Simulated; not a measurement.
Ga (hcp (Mg type), P6_3/mmc) at seven volumes, plane-wave PAW PBEsol, shape and atoms relaxed at each. One row is withheld.

```
V (Å³/atom)  P (GPa)
-----------  -------
16.193          7.09
16.727          4.30
17.261          1.96
17.795          0.00
18.328         -1.64
18.862         -2.98
19.396             ?
```

Task: Fit the shown pressures and predict the withheld one.

Result: P = (3/2)B₀(x^(7/2) − x^(5/2))[1 + (3/4)(B′ − 4)(x − 1)] with x = (V₀/V)^(2/3). Least squares on the six rows gives V₀ = 17.796 Å³/atom, B₀ = 59.4 GPa, B′ = 4.98. At V = 19.396, x = 0.9442 and P = -4.13 GPa. The run itself gave -4.09 GPa.

The start of the workflow was typed in or built on a structure type; neither database checked (COD, Materials Project) lists it. It is not the phase usual at ambient conditions (space group No. 64). Symmetry was held in the PBEsol relaxation. At this level the phase is mechanically unstable.

Potentials: the earlier of the program's two PAW sets. The files were generated under PBE; for other functionals the program regenerates the frozen cores, and for LDA and PBEsol the local potential too.
